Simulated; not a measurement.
Ta$_{2}$O$_{5}$:
```
Ta2O5
1.0
    3.66538     0.00000     0.00000
    0.00000     3.85670     0.00000
    0.00000     0.00000     6.45478
Ta O
2 5
Cartesian
  1.83269   0.00000   3.22739
  0.00000   0.00000   0.00000
  1.83269   1.92835   3.22739
  0.00000   0.00000   4.38703
  0.00000   0.00000   2.06775
  0.00000   1.92835   0.00000
  1.83269   0.00000   0.00000
```

Relaxed with r²SCAN. Special points in fractions of this cell's reciprocal vectors: Γ (0.000, 0.000, 0.000); X (0.500, 0.000, 0.000); S (0.500, 0.500, 0.000); Y (0.000, 0.500, 0.000); Z (0.000, 0.000, 0.500); U (0.500, 0.000, 0.500); R (0.500, 0.500, 0.500); T (0.000, 0.500, 0.500).

Q: List the band energies nearest the valence-band maximum at these points for the unnamed program at the r²SCAN level (PAW).

A: In eV from the valence-band maximum; about four levels below and three above (degenerate sets whole), none deeper than 8.9 eV; points with the same levels are listed once.

```tsv
k	below	above
Γ	-1.71 -1.06 -0.92 -0.75	0.83 1.27 1.57
X	-2.17 -1.68 -1.31 -1.29	0.65 0.86 2.72
S	-2.38 -1.68 -1.05 0.00	0.94 3.78 3.90
Y	-2.57 -1.72 -1.51 -0.91	1.10 2.65 4.29
Z	-2.08 -1.40 -0.93 -0.76	1.28 1.47 1.82
U	-2.28 -1.61 -1.31 -1.16	0.69 1.19 1.93
R	-3.33 -2.45 -0.98 0.00	1.28 3.56 3.92
T	-2.64 -1.77 -1.72 -1.56	1.70 3.31 4.29
```

Space group Pmmm. The workflow started from a Materials Project entry (that database holds measured and hypothetical structures alike); the Crystallography Open Database copy checked does not list it. COD files the formula under space group No. 49. Its standing as an ambient phase is unchecked. The r²SCAN relaxation kept the symmetry of its start. At this level the phase is dynamically unstable (imaginary phonons). No spin polarisation was allowed. Spin–orbit coupling is left out wherever it is not named.

Potentials: the earlier of the program's two PAW sets. The files were generated under PBE; for other functionals the program regenerates the frozen cores, and for LDA and PBEsol the local potential too.
